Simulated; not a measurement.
Co3C in space group Fm-3m (No. 225; C on 4a, Co on 4b, Co on 8c), PBEsol in a plane-wave PAW code, all energies at zero smearing, with the estimated change up to a 700 eV cutoff added, with one set of potentials and settings (totals compare only within such a set). Cell of 4 atoms (1 C, 3 Co): -15522.148 eV.

```json
[
 {"element": "C", "reference phase": "P6_3/mmc, 4 atoms in the cell", "E (eV/atom)": "-246.6953"},
 {"element": "Co", "reference phase": "P6_3/mmc, 2 atoms in the cell, spin-polarised", "E (eV/atom)": "-5093.0002"}
]
```

Formation energy per atom, worked out: (-15522.148 − 1×(-246.6953) − 3×(-5093.0002))/4 = 0.887 eV/atom (86 kJ per mol of atoms), at 0 K, without zero-point energy or fitted corrections.

The cell is a constructed one: a structure type filled with these elements; neither database checked (COD, Materials Project) lists it. Whether it is the stable phase at ambient conditions was not checked. The cell was relaxed with PBEsol under the symmetry of its start; its stability against distortions is not shown here. Magnetic state: ferromagnetic, chosen from 3 collinear starts compared on coarse meshes (ties went to the first, and starts can fall back to one state), not a proven ground state. The references are the lowest solids computed at this level, not always the standard phases.

Potentials: the earlier of the program's two PAW sets. The files were generated under PBE; for other functionals the program regenerates the frozen cores, and for LDA and PBEsol the local potential too.
